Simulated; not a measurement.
Starting cell, MgCl₂ (CdI2 type):

```
CELL_PARAMETERS angstrom
      3.56521     0.00000     0.00000
     -1.78260     3.08756     0.00000
      0.00000     0.00000    11.37844
ATOMIC_POSITIONS crystal
  Mg 0.00000 0.00000 0.00000
  Mg 0.00000 0.00000 0.50000
  Cl 0.33333 0.66667 0.11970
  Cl 0.33333 0.66667 0.61970
  Cl 0.66667 0.33333 0.38030
  Cl 0.66667 0.33333 0.88030
```

A phonon eigenvector at A = (0.0, 0.0, 0.5) is frozen into this cell: atom i moves by Q times the vector below, so Q is the largest atomic displacement, in Å. The cell is held. (q is in reciprocal vectors of the primitive cell; the cell shown is doubled to hold the pattern.)

```csv
atom,x,y,z
Cl3,0.000,0.000,-1.000
Cl4,0.000,0.000,1.000
Cl5,0.000,0.000,-1.000
Cl6,0.000,0.000,1.000
```

Atoms not listed stay in place.

Level of theory: LDA (plane waves to 420 eV, PAW, scalar-relativistic). k mesh 11×11×3 (Γ-centred), Fermi-Dirac smearing 0.05 eV. The energy includes the smearing's −TS. MgCl2 was relaxed with its symmetry unable to fall. The zero of ΔE is the undisplaced structure.

```tsv
Q (Å)	ΔE (meV/cell)
-0.100	144.8
-0.067	64.3
-0.033	16.1
0.000	0.0
0.033	16.1
0.067	64.3
0.100	144.8
```

Q: Which DFPT wavenumber at A = (0.0, 0.0, 0.5) belongs to this mode?
(A) 404 cm⁻¹
(B) 160 cm⁻¹
(C) 29 cm⁻¹
(D) 236 cm⁻¹

A: D, 236 cm⁻¹. The curvature of the scan gives 236 cm⁻¹

(For displaced atoms, the force is minus the slope of the energy, and its curvature is a force constant, which sets phonon frequencies.)
